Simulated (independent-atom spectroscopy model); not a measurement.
Model calculation of the angle-resolved photoelectron peak ratio of a uniform film on a substrate, with effective attenuation lengths from TPP-2M inelastic mean free paths (nominal band gaps) corrected for elastic scattering by the single-scattering albedo, Dirac-Hartree-Slater cross sections, magic-angle geometry in the dipole approximation. Angles are from the surface normal. Film Co (8.7 g/cm³) on GaAs (5.32 g/cm³), photon energy 1486.7 eV, peaks Co 2p3/2 (film) and Ga 2p3/2 (substrate).

Attenuation lengths: 0.909 nm for the film peak in the film, 0.547 nm for the substrate peak in the film and 0.826 nm in the substrate.

Task: The model is R = R∞·[1 − exp(−d/(L_f cos θ))]/exp(−d/(L_s cos θ)), with L_f and L_s the lengths of the film and substrate peaks in the film, and R∞ = 2.542 the ratio of the two bulk signals. How thick is the film?

| emission angle (°) | film/substrate ratio |
| --- | --- |
| 0 | 3.05 |
| 10 | 3.14 |
| 20 | 3.40 |
| 30 | 3.94 |
| 40 | 4.97 |
| 45 | 5.83 |
| 50 | 7.12 |
| 55 | 9.16 |

Result: d = 0.54 nm. At normal emission 1 − exp(−d/L_f) = 0.448 and exp(−d/L_s) = 0.373, which gives R ≈ 3.05.
